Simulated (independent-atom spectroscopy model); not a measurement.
Model calculation of the refractive index n = 1 − δ + i β from Henke atomic scattering factors, independent atoms; the tables cover 30 eV to 30 keV.

The intended calculation: VRu, density 9.324 g/cm³, photon energy 1486.7 eV.

Problem. This was typed. What does the program do?

```yaml
formula: VRu
density: 0.9324   # g/cm3
photon_energy: 1486.7   # eV
```

Solution. It runs and returns δ = 7.028e-05, β = 1.444e-05. The density was typed ten times too small, and δ and β scale with it. The sound input gives δ = 7.028e-04 and β = 1.444e-04.
